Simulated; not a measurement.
## AcAs in the PtS-type structure

Level of theory: DFT, PBEsol, scalar-relativistic, no spin polarisation; plane waves to 600 eV with PAW datasets, 6×6×6 k-mesh, Gaussian smearing of 0.05 eV. The datasets are the program's generated set soft_2.

```xyz
4
Lattice="5.4091 0.0000 0.0000 0.0000 5.4091 0.0000 0.0000 0.0000 5.7547" Properties=species:S:1:pos:R:3 pbc="T T T"
Ac    0.0000    2.7045    0.0000
Ac    2.7045    0.0000    2.8773
As    0.0000    0.0000    1.4387
As    0.0000    0.0000    4.3160
```

The structure was built from a prototype; whether the compound forms in it isn't claimed.

The cell above was scaled in volume, and shape and atoms were relaxed at each volume within its symmetry. Energies are counted from the cell above.

The cell is relaxed to zero pressure at this level.

```
V (Å³/atom)  ΔE (meV/atom)  P from the stress (GPa)
     40.409           9.10                     1.84
     41.251           2.08                     0.85
     42.093           0.00                    -0.04
     42.934           2.33                    -0.84
     43.776           8.71                    -1.57
```

**Question.** Do the energies and the pressures agree? Compare −ΔE/ΔV between neighbouring points (1 meV/Å³ = 0.1602 GPa) with the mean of their pressures.

**Answer.** 
```tsv
interval (Å³/atom)	−ΔE/ΔV (GPa)	mean P (GPa)
40.41 to 41.25	1.3	1.3
41.25 to 42.09	0.4	0.4
42.09 to 42.93	-0.4	-0.4
42.93 to 43.78	-1.2	-1.2
```
They differ by 0.01 GPa at most.

**Question.** What do the two routes give for V0, B0 and B0′?

**Answer.** A third-order Birch–Murnaghan fit of the energies: V0 = 42.05 Å³/atom, B0 = 42 GPa, B0′ = 4.1. A polynomial of P in ln V, with B = −dP/d ln V at P = 0: V0 = 42.06 Å³/atom, B0 = 42 GPa, B0′ = 4.0.

B0·V0 = 42.4 GPa × 42.05 Å³ = 11.13 eV/atom sets the scale: near the minimum ΔE ≈ ½ B0 V0 x², with x = V/V0 − 1, and a pressure of 0.4 GPa squeezes the volume by about 1 %. At the ends of the curve: x = −3.9 % predicts 8.5 meV/atom and the run gives 9.1; x = +4.1 % predicts 9.3 meV/atom and the run gives 8.7. The lopsidedness is anharmonic: atoms resist being pushed together more than being pulled apart.

For elements this heavy, spin–orbit coupling would shift levels and gaps; it isn't included here. The run is a metal.

Wall times with 4 atoms in the input, where recorded: PBEsol fixed-volume relaxation (4 runs), 13 to 20 s each; PBEsol single point, 25 s. They ran on 4 threads of Intel Xeon Platinum 8375C (Ice Lake). Launch command: `dft run input.yaml --threads 4 --pin off --max-ram 4096MiB --backend cpu --events-out ev --progress --plain --runs-dir out`. Each time covers all that its run computed. The hosts were shared, so the times are rough. The program was a development build.
